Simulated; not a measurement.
# Relaxing AlB2-type RaOs2

Computed with an electronic-structure code (plane waves, PAW, 600 eV cutoff): PBEsol, scalar-relativistic, no spin polarisation, 8×8×6 k-mesh, Gaussian smearing of 0.05 eV. The datasets are the program's generated set soft_2.

The structure was built from a prototype; whether the compound forms in it isn't claimed.

The first cell:

```xyz
3
Lattice="4.6378 0.0000 0.0000 -2.3189 4.0165 0.0000 0.0000 0.0000 5.0216" Properties=species:S:1:pos:R:3 pbc="T T T"
Ra    0.0000    0.0000    0.0000
Os    0.0000    2.6776    2.5108
Os    2.3189    1.3388    2.5108
```

The first steps of the search for zero pressure:

```tsv
run	level	k-mesh	kind	V (Å³/atom)	P (GPa)	gap on the mesh (eV)
1	PBEsol	6×6×4	fixed cell	31.18	-16.0	metal
2	PBEsol	6×6×4	shape and atoms relaxed, volume fixed	31.18	-10.5	metal
```

(1) At which volume does PBEsol reach zero pressure?

Answer:

(1) 26.84 Å³/atom, about 13.9 % under the start.

The steps that followed:

```tsv
run	level	k-mesh	kind	V (Å³/atom)	P (GPa)	E − E(final) (meV/atom)	gap on the mesh (eV)
3	PBEsol	6×6×4	shape and atoms relaxed, volume fixed	29.62	-7.6	–	metal
4	PBEsol	6×6×4	shape and atoms relaxed, volume fixed	28.14	-4.0	–	metal
5	PBEsol	6×6×4	shape and atoms relaxed, volume fixed	26.88	-0.1	–	metal
6	PBEsol	8×8×6	shape and atoms relaxed, volume fixed	26.88	-0.2	0.0	metal
7	PBEsol	8×8×6	shape and atoms relaxed, volume fixed	26.84	0.0	0.0	metal
```

The final structure (symmetry read at 0.01 Å). The structure is hexagonal, space group P6/mmm (No. 191). The conventional cell has a = 4.144 Å, b = 4.144 Å, c = 5.415 Å, α = 90.00°, β = 90.00°, γ = 120.00°. Around Ra (site symmetry 6/mmm) lie 12 Os at 3.61 Å and 6 Ra at 4.14 Å. Around Os (site symmetry -6m2) lie 3 Os at 2.39 Å. (Neighbours are counted to 15 % beyond the shortest distance.)

At the final geometry the gap, band path included, is zero (metallic). The equation of state gives B0 = 96 GPa. Against the elements' standard states, run alike and uncorrected, the formation energy is 0.67 eV/atom, so this structure is unstable against them at this level. The runs in the table took roughly 4 core-minutes.

For elements this heavy, spin–orbit coupling would shift levels and gaps; it isn't included here.
